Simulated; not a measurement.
### Question
Each is relaxed and computed with plane-wave PAW PBEsol. Which is the only one with a gap?
A) YCo3B2, P6/mmm (Y on 1a, Co on 3g, B on 2c)
B) SiW, rock salt
C) WO3, P6/mmm (W on 3f, O on 6l, O on 3g)
D) WC, rock salt

### Answer
C, WO3, P6/mmm (W on 3f, O on 6l, O on 3g). WO3: gap 0.61 eV (indirect); SiW: metal; WC: metal; YCo3B2: metal. Constructed cells (a structure type filled with these elements, in neither database checked): SiW, rock salt. Not the usual ambient phase: WC, rock salt. Standing as an ambient phase not checked: WO3, P6/mmm (W on 3f, O on 6l, O on 3g); YCo3B2, P6/mmm (Y on 1a, Co on 3g, B on 2c). Began spin-polarised and lost the moments: YCo3B2, P6/mmm (Y on 1a, Co on 3g, B on 2c). Unstable at this level: SiW, rock salt. All cells were relaxed under the symmetry of their starts (and spin orders); stability against distortions was not tested throughout. Rows with no word on spin ran without spin polarisation. Spin–orbit coupling is left out wherever it is not named.

Potentials: the later of the program's two PAW sets.
